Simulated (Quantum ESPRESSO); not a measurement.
# K$_{2}$LiAlF$_{6}$: field gradients at the nuclei

```
CELL_PARAMETERS angstrom
      2.77872     1.60429     9.08603
     -2.77872     1.60429     9.08603
      0.00000    -3.20859     9.08603
ATOMIC_POSITIONS crystal
  K  0.71895 0.71895 0.71895
  K  0.28105 0.28105 0.28105
  K  0.87233 0.87233 0.87233
  K  0.12767 0.12767 0.12767
  Li 0.59716 0.59716 0.59716
  Li 0.40284 0.40284 0.40284
  Al 0.50000 0.50000 0.50000
  Al 0.00000 0.00000 0.00000
  F  0.19258 0.19258 0.72879
  F  0.80741 0.80742 0.27121
  F  0.72879 0.19258 0.19259
  F  0.27121 0.80741 0.80741
  F  0.19259 0.72879 0.19259
  F  0.80741 0.27121 0.80741
  F  0.61018 0.16096 0.61018
  F  0.38982 0.83904 0.38982
  F  0.61018 0.61018 0.16096
  F  0.38982 0.38982 0.83904
  F  0.16096 0.61018 0.61018
  F  0.83904 0.38982 0.38982
```
The geometry is a computed Materials Project entry, not a measured one. It is K2LiAlF6 in R-3m; whether this form has been observed was not checked. Stability against distortions was not tested. Forces on the atoms reach 0.32 eV/Å at this level.

Computed: field gradients by a PBE PAW density (pw.x of a modified build of Quantum ESPRESSO, JTH datasets) with the all-electron reconstruction of Petrilli and co-workers, 22.5 Ha, k-mesh 5×5×5 through Γ.

```tsv
site	site symmetry	Vzz (a.u.)	η_Q	∣C_Q∣ (MHz)
K1 (atoms 1, 2)	3m	0.025	0.00	0.35 (³⁹K)
K2 (atoms 3, 4)	3m	0.029	0.00	0.40 (³⁹K)
Li (atoms 5, 6)	3m	under 0.02	–	under 0.19 (⁷Li)
Al1 (atom 7)	-3m	-0.054	0.00	1.87 (²⁷Al)
Al2 (atom 8)	-3m	under 0.02	–	under 0.69 (²⁷Al)
F1 (atoms 9, 10, 11, 12, 13, 14)	m	0.705	0.00	–
F2 (atoms 15, 16, 17, 18, 19, 20)	m	0.551	0.26	–
```

Quadrupole moments taken as inputs (sizes, barn, from the tables of PySCF and pymatgen): ³⁹K 0.0585, ⁷Li 0.0401, ²⁷Al 0.1466.

Principal values are ordered |Vxx| ≤ |Vyy| ≤ |Vzz|, η = (Vxx − Vyy)/Vzz, and C_Q = eQVzz/h is given by its size. Cores are frozen. Against all-electron runs on small test molecules, this scheme's |Vzz| missed by +10 % on K, −7 % on Al, −6 to +4 % (−29 % in KF) on F. Static lattice: thermal averaging is not included.
